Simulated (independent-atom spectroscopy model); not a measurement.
## X-ray reflectivity of CdTe / MgO

Simulated: specular X-ray reflectivity by Parratt recursion with Névot-Croce roughness and Henke factors; no beam divergence or background; θ is the grazing angle of incidence, not 2θ. Photon energy 8047.8 eV; layers from the top.

```
layer  density (g/cm³)  thickness (nm)  roughness of its top (nm)
 CdTe             5.61             9.3                       0.39
  MgO             3.58       substrate                        0.9
```

(θ (°), log₁₀ R): (0.100, -0.03), (0.150, -0.05), (0.200, -0.08), (0.250, -0.13), (0.300, -0.47), (0.350, -0.77), (0.400, -1.08), (0.450, -1.44), (0.500, -1.83), (0.550, -2.20), (0.600, -2.43), (0.650, -2.50), (0.700, -2.52), (0.750, -2.59), (0.800, -2.70), (0.850, -2.85), (0.900, -3.05), (0.950, -3.25), (1.000, -3.41), (1.050, -3.50), (1.100, -3.54), (1.150, -3.57), (1.200, -3.62), (1.250, -3.70), (1.300, -3.80), (1.350, -3.93), (1.400, -4.06), (1.450, -4.16), (1.500, -4.24), (1.550, -4.30), (1.600, -4.34), (1.650, -4.40), (1.700, -4.47), (1.750, -4.55), (1.800, -4.64), (1.850, -4.72), (1.900, -4.81), (1.950, -4.88), (2.000, -4.95), (2.050, -5.01), (2.100, -5.07), (2.150, -5.13), (2.200, -5.20), (2.250, -5.28), (2.300, -5.35), (2.350, -5.42), (2.400, -5.49), (2.450, -5.56), (2.500, -5.63), (2.550, -5.69)

The reflectivity stays below one half from 0.3° on. Away from its ends the grid shows no minima deeper than 0.02 in log₁₀ R, and log₁₀ R is -5.7 at 2.55°.
